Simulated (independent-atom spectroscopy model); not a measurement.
Simulated for a thin foil from relativistic binary-encounter-Bethe cross sections with tabulated yields, Coster-Kronig feeding and branching; no absorption or detector response. Only a fixed set of main lines is modelled (Kα, Kβ; from Sc Lℓ, Lη, Lα, Lβ1-4,6,15, Lγ1-3; from Gd Mα and Mβ, which are rough), and Siegbahn partners within 80 eV are merged at their weighted mean. Lines under 0.5 % are left out. Conditions: 200 keV beam, spectrum up to 20 keV.

Question: Every element of the compound shows at least one peak. Which elements are present, and in what ratio?

```csv
energy (keV),relative intensity
0.500,2.8
0.510,0.83
0.572,17.6
0.581,5.5
0.652,1.2
1.037,4.9
1.068,1.9
1.188,100.0
1.219,42.3
1.291,5.5
4.121,1.2
4.649,30.9
5.042,13.7
5.062,2.1
5.143,3.2
5.384,5.0
5.412,34.5
5.792,2.3
5.947,4.4
6.069,1.2
9.876,84.0
10.980,12.0
```

In this model the signal per atom, relative to the largest, is 1.00 for the peak at 5.412, 0.967 for the peak at 1.188, 0.896 for the peak at 4.649.

Answer: LaCrGe₃. Assignments: 0.500 Cr Lℓ, 0.510 Cr Lη, 0.572 Cr Lα1,2, 0.581 Cr Lβ1, 0.652 Cr Lβ3,4, 1.037 Ge Lℓ, 1.068 Ge Lη, 1.188 Ge Lα1,2, 1.219 Ge Lβ1, 1.291 Ge Lβ3,4, 4.121 La Lℓ, 4.649 La Lα1,2, 5.042 La Lβ1, 5.062 La Lβ4, 5.143 La Lβ3, 5.384 La Lβ2,15, 5.412 Cr Kα1,2, 5.792 La Lγ1, 5.947 Cr Kβ1,3, 6.069 La Lγ2,3, 9.876 Ge Kα1,2, 10.980 Ge Kβ1,3. Intensity over signal per atom gives Cr 34.5/1.00 ≈ 34, Ge 100.0/0.967 ≈ 100, La 30.9/0.896 ≈ 34, in the ratio 1 : 3 : 1.
